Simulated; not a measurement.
**Equation of state of ThSb**

```
CELL_PARAMETERS angstrom
0.00000 3.18918 3.18918
3.18918 0.00000 3.18918
3.18918 3.18918 0.00000
ATOMIC_POSITIONS crystal
Th 0.50000 0.50000 0.50000
Sb 0.00000 0.00000 0.00000
```

The cell is the one relaxed in the Materials Project (mp-1751), not relaxed further here; entries there can be hypothetical.

Spin–orbit coupling is left out, though it moves levels of the heavy atoms by tenths of an eV or more.

Levels of theory: DFT, LDA, all-electron LAPW, scalar-relativistic; DFT, LDA, PAW with the program's default frozen-core files, scalar-relativistic.

For LAPW: a Γ-centred 10×10×10 k mesh, Fermi–Dirac smearing of 0.03 eV, basis error target 1 meV/atom, no spin polarisation. PAW takes a cutoff of 420 eV at this cell (files made with PBE, cores remade for this functional). The runs share mesh, smearing and spin set-up. Plane-wave (PAW) pressures include the program's estimate of the Pulay term.

The cell above is scaled evenly, with fractional coordinates and shape held.

```
V/V(cell)  V (Å³/atom)  P, LAPW (GPa)  P, PAW (GPa)  free energy over the lowest listed, PAW (meV/atom)
   0.9600       31.139          -1.40         -1.46                                                 0.0
   0.9800       31.788              ?             ?                                                   ?
   1.0000       32.437          -4.55         -4.60                                                25.0
   1.0200       33.085          -5.88         -5.92                                                46.4
   1.0400       33.734          -7.06         -7.10                                                72.8
```

(1) Fill in the row V/V(cell) = 0.9800.

Results:

(1) P, LAPW (GPa) = -3.07, P, PAW (GPa) = -3.12, free energy over the lowest listed, PAW (meV/atom) = 9.3.

Timing: 10 timed runs behind this (inputs of 2 atoms) took 3.5 to 15 s of wall time each (median 7.7 s), on one thread (processor not recorded). The program was a development build.
